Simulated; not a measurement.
In PBEsol (plane waves, PAW), BeSnN₂ in the trigonal phase (R-3m; Sn on 3b, Be on 3a, N on 6c) relaxes to a = 3.292 Å, c = 15.765 Å. Sn has 6 nearest neighbours from 2.19 Å (octahedral); Be has 2 nearest neighbours from 1.53 Å (linear). Its formation energy from the elements is -0.18 eV/atom, with no fitted shifts.

It is gapped at this level: 1.33 eV (indirect). HSE06 on the same cell gives 2.41 eV. Gap from PBEsol with spin–orbit coupling: 1.33 eV. Electrons at the band edge weigh 0.17, 0.17, 0.33 mₑ (principal values). The hole mass is 0.40, 0.99, 8.5 mₑ (principal values).

An equation-of-state fit gives a bulk modulus of 1520 kbar. The relaxed-ion elastic constants in GPa are C11 = 258, C12 = 80.0, C13 = 79.9, C14 = -0.3, C33 = 460, C44 = -0.7. Perturbation theory gives ε∞ = 6.50 (xx = yy), 5.81 (zz). Born charges are Sn +4.00, Be +1.56, N -2.78 e. Without the LO–TO term the highest mode at Γ lies at 1268 cm⁻¹.

The start of the workflow was typed in or built on a structure type; neither database checked (COD, Materials Project) lists it. Its standing as an ambient phase is unchecked. Symmetry was held in the PBEsol relaxation; whether a distortion lowers the energy is not shown. The references are the lowest solids computed at this level, not always the standard phases (solids in place of the gases). Scalar-relativistic: spin–orbit coupling is off unless named, which matters more the heavier the elements.

Potentials: the later of the program's two PAW sets.
